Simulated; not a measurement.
**Property card for Ge$_{2}$Sb$_{2}$Te$_{5}$**

Ge$_{2}$Sb$_{2}$Te$_{5}$:
```
CELL_PARAMETERS angstrom
      4.23210     0.00000     0.00000
     -2.11605     3.66510     0.00000
      0.00000     0.00000    16.87260
ATOMIC_POSITIONS crystal
  Ge 0.33333 0.66667 0.89928
  Ge 0.66667 0.33333 0.10072
  Sb 0.00000 0.00000 0.68197
  Sb 0.00000 0.00000 0.31803
  Te 0.00000 0.00000 0.00000
  Te 0.66667 0.33333 0.80078
  Te 0.33333 0.66667 0.19922
  Te 0.33333 0.66667 0.57962
  Te 0.66667 0.33333 0.42038
```

Space group P-3m1 (No. 164); conventional cell a = b = 4.232 Å, c = 16.873 Å, α = β = 90.00°, γ = 120.00°.

Method: DFT-PBE+D3(BJ) with PAW potentials. Structure relaxed to zero pressure with the same functional. Other levels are named where they apply.

### Cell and energy

* **Volume per atom**: 29.08 Å³
* **Density**: 6.51 g/cm³
* **Formation energy from the elements (no fitted shifts)**: -0.12 eV/atom

### Electronic structure

- Band gap = 0.13 eV (smallest direct gap 0.13 eV)
- Valence-band maximum = at Γ
- Conduction-band minimum = on the K–Γ line, 84 % of the way from K (6 equivalent valleys)
- Electron effective mass = 0.036, 0.16, 0.31 mₑ (principal values)
- Hole effective mass = 0.011, 0.011, 0.19 mₑ (principal values)
- Gap with spin–orbit coupling = none (metallic)

The cell was relaxed with PBE+D3(BJ) under the symmetry of its start. The references are the lowest solids computed at this level, not always the standard phases. Scalar-relativistic: spin–orbit coupling is off unless named, which matters more the heavier the elements.

Potentials: the earlier of the program's two PAW sets.
